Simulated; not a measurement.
Input file of a DFT run on AcS with the program:

```yaml
crystal:
  lattice:
    - [4.4618453856, 0.0, 0.0]
    - [0.0, 4.4618453856, 0.0]
    - [0.0, 0.0, 7.4668512267]
  atoms:
    - { symbol: Ac, position: [0.0, 0.5, 0.0] }
    - { symbol: Ac, position: [0.5, 0.0, 0.5] }
    - { symbol: S, position: [0.0, 0.0, 0.25] }
    - { symbol: S, position: [0.0, 0.0, 0.75] }
basis:
  ecutwfc: 600
  ecutrho_ratio: 5
kpoints:
  mp_grid: { grid: [8, 8, 6] }
hamiltonian:
  xc: pbe
scf:
  occupations: { method: gaussian, width: 0.05 }
output:
  forces: true
  stress: true
  eigenvalues: true
relax:
  f_tol: 0.01
  max_steps: 40
  cell: { stress_tol: 0.1, fix: [volume] }
```

The cell came from substitution into a structure type; whether the compound takes it is for experiment to say.

Question: Before reading the output: what should come out?

Answer: Energy lowered by 0.1 meV/atom, pressure 1.9 GPa, gap on the mesh zero (metallic) (PBE, scalar-relativistic).

Output, machine lines left out:

```
Pseudopotentials: kind: paw
Pseudopotential: Ac, paw, valence charge 21, recommended cutoff 590 eV (normal), Ac.paw
Pseudopotential: S, paw, valence charge 6, recommended cutoff 420 eV (normal), S.paw
Crystal: 4 atoms, lattice volume = 148.651 Å³
Basis set: ecut = 600 eV, 4941 PW (Γ), exchange–correlation on 80×80×144 points (8 copies of the dense FFT grid, shifted against one another)
Bands: 33, of which v1, the nominal top of the filled ones, is band 27 counted from 1 (26 counted from 0)
Symmetry: 16 space group operations
Space group: P42/mmc (ITA 131), of the structure as read, at distance tolerance 5.3e-5 Å
k-points: 60 of 384
Initial density: superposition of atomic densities (chi_scale 0.1, normalization cell, long waves kept (reshape's long-wave potential 0.00 eV rms))
Initial wavefunctions: pseudopotential atomic-orbital guess
Functional: x = pbe(κ = 0.804, μ = 0.21951), c = pbe(β = 0.06672)
```

SCF trace (energy estimate counted from the last row; the run made several SCF loops, for ionic steps, more bands or searches for a lower state, numbered loop.iteration):
| iteration | ΔE (eV) | density residual (eV) |
| --- | --- | --- |
| 1.1 | -0.355 | 1.21e0 |
| 1.2 | -0.146 | 5.64e-1 |
| 1.3 | 4.9e-03 | 3.14e-2 |
| 1.4 | 3.0e-03 | 3.47e-3 |
| 1.5 | 1.0e-03 | 2.70e-4 |
| 1.6 | 5.7e-04 | 2.59e-5 |
| 1.7 | 4.9e-04 | 4.17e-6 |
| 1.8 | 4.9e-04 | 3.93e-7 |
| 1.9 | 4.9e-04 | 2.63e-8 |
| 2.1 | 5.9e-05 | 9.22e-5 |
| 2.2 | 3.2e-05 | 9.90e-6 |
| 2.3 | -1.0e-06 | 5.60e-6 |
| 2.4 | 0.000 | 4.79e-7 |
| 2.5 | 0.000 | 3.95e-8 |
| 3.1 | 1.1e-04 | 5.16e-8 |
| 3.2 | 0.000 | 9.52e-9 |
| 3.3 | 0.000 | 2.53e-9 |
| 3.4 | 0.000 | 2.27e-10 |
| 3.5 | 0.000 | 1.54e-11 |

```
SCF converged after 5 iterations
Free energy (F): -33879.796576 eV
E sigma→0 (E₀):  -33879.795090 eV
Entropy (-TS):   -0.002972 eV (-0.743 meV/atom)
Fermi energy:    9.435994 eV
--- Forces (eV/Å), atoms counted from 1 ---
  atom   1  Ac     0.00000000     0.00000000     0.00000000
  atom   2  Ac     0.00000000     0.00000000     0.00000000
  atom   3  S      0.00000000     0.00000000     0.00000000
  atom   4  S      0.00000000     0.00000000     0.00000000
--- Stress (GPa, compression-positive) ---
        1.891044       0.000000       0.000000
        0.000000       1.891044       0.000000
        0.000000       0.000000       1.915011
  P = ⅓ Tr σ = 1.8990 GPa (18.990 kbar)
--- Relaxed structure (2 steps of the walk, 2 accepted, 1 SCFs on fresh bases) ---
  F+E_penalty+E_count = -33879.79657596 eV   max|allowed force component| = 6.939e-18 eV/Å   (the final SCF, on the basis selected at the relaxed cell)
  cell:  # Å, volume = 148.6506 Å³
    - [4.45269, 0.00000, 0.0]
    - [0.00000, 4.45269, 0.0]
    - [0.0, 0.0, 7.49757]
  atoms:
    - { symbol: Ac, position: [0.00000, 0.50000, 0.0] }
    - { symbol: Ac, position: [0.50000, 0.00000, 0.50000] }
    - { symbol: S, position: [0.00000, 0.00000, 0.25000] }
    - { symbol: S, position: [0.00000, 0.00000, 0.75] }
```

For elements this heavy, spin–orbit coupling would shift levels and gaps; it isn't included here.

Wall time of the runs with 4 atoms in the input: PBE fixed-volume relaxation, 57 s; PBE single point, 88 s. They ran on 2 threads (processor not recorded). The times give a sense of scale, and aren't a controlled comparison. The program was a development build.
